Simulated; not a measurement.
A distorted cell of SnS$_{2}$ (CdI2 type):

```xyz
3
Lattice="3.6609 0.0000 0.0000 -1.8304 3.1704 0.0000 0.0000 0.0000 5.9642" Properties=species:S:1:pos:R:3 pbc="T T T"
Sn     0.0600     0.0600     0.0600
S      0.0000     2.1136     1.4645
S      1.8304     1.0568     4.4997
```

Computed with r2SCAN+rVV10 (plane waves to 500 eV, PAW, scalar-relativistic). k mesh 8×8×5 (Γ-centred), Fermi-Dirac smearing 0.05 eV. The energy includes the smearing's −TS. Compression counts positive. SnS2 was relaxed with its symmetry unable to fall.

Task: What forces act on the atoms (eV/Å, Cartesian)?

Result: 
```
atom      Fx      Fy      Fz
----  ------  ------  ------
Sn1   -0.394  -0.409  -1.094
S2     0.204   0.252   0.605
S3     0.189   0.157   0.488
```

Task: What is the stress tensor (GPa)?

Result: 
```
   0.15    -0.14     0.00
  -0.14     0.65     0.27
   0.00     0.27     0.22
```
The pressure, a third of the trace, is 0.34 GPa.

Task: In it atom 1 sits (0.060, 0.060, 0.060) Å away from its relaxed site. What is its energy relative to the relaxed cell?

Result: 57 meV/cell.

(A displaced cell: forces are minus the slopes of the energy, force constants its curvatures, and phonons follow from these.)
